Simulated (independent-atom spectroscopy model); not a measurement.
Model calculation of the refractive index n = 1 − δ + i β from Henke atomic scattering factors, independent atoms; the tables cover 30 eV to 30 keV.

The intended calculation: MgCoSiO₄, density 3.855 g/cm³, photon energy 2293.2 eV.

Task: The run returned δ = 1.490e-01 and β = 1.821e-02. What was wrong with the input?

Result: The density was typed in kg/m³, 1000 times too large, and δ and β scale with it. The sound input gives δ = 1.490e-04 and β = 1.821e-05. The typed input was:

```yaml
formula: MgCoSiO4
density: 3855   # g/cm3
photon_energy: 2293.2   # eV
```
